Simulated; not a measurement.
According to LDA (plane waves, PAW), CaTiO3 in the cubic perovskite structure (Pm-3m) relaxes to a = 3.804 Å. Ca has 12 nearest neighbours from 2.69 Å (cuboctahedral); Ti has 6 nearest neighbours from 1.90 Å (octahedral). Against the elements it lies at -3.29 eV/atom, with no fitted shifts.

The Kohn–Sham gap is 1.88 eV (indirect). The valence maximum lies at R and the conduction minimum at Γ.

An equation-of-state fit gives a bulk modulus of 205 GPa. The relaxed-ion elastic constants in GPa are C11 = 401, C12 = 108, C44 = 101. The elastic constants imply a Debye temperature near 796 K. Perturbation theory gives ε∞ = 6.28. Born charges are Ca +2.58, Ti +7.28, O -3.29 e. The phonon dispersion is unstable, down to 223i cm⁻¹. Without the LO–TO term the highest mode at Γ lies at 614 cm⁻¹.

The workflow started from a Materials Project entry (that database holds measured and hypothetical structures alike); the Crystallography Open Database files this formula in space group No. 221, but the cells were not matched. Its standing as an ambient phase is unchecked. The cell was relaxed with LDA under the symmetry of its start. The run is not spin-polarised. The references are the lowest solids computed at this level, not always the standard phases (solids in place of the gases).

Potentials: the later of the program's two PAW sets.
